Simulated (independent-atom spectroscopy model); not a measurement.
Calculated for a thin film: kinematic factor at the mean atomic weight, Rutherford cross section in the laboratory frame with L'Ecuyer screening, area = atoms × cross section. Energy loss, isotope splitting and nuclear resonances are left out, resolution is ideal, and atoms about as light as the ion give no peak. Conditions: 0.3 MeV ¹H ions, scattering angle 165°.

Q: Which composition gives this spectrum?

```csv
energy (keV),relative intensity
243.5,11.7
252.5,5.8
289.0,100.0
```

In this model the signal per atom, relative to the largest, is 0.0390 for the peak at 243.5, 0.0583 for the peak at 252.5, 1.00 for the peak at 289.0.

A. NaPdF₃
B. Na₂PdF₄
C. Na₂PdF₆
D. Na₃Pd₅F₁₂

A: A. Assignments: 243.5 F, 252.5 Na, 289.0 Pd. Intensity over signal per atom gives F 11.7/0.0390 ≈ 300, Na 5.8/0.0583 ≈ 100, Pd 100.0/1.00 ≈ 100, in the ratio 3 : 1 : 1.
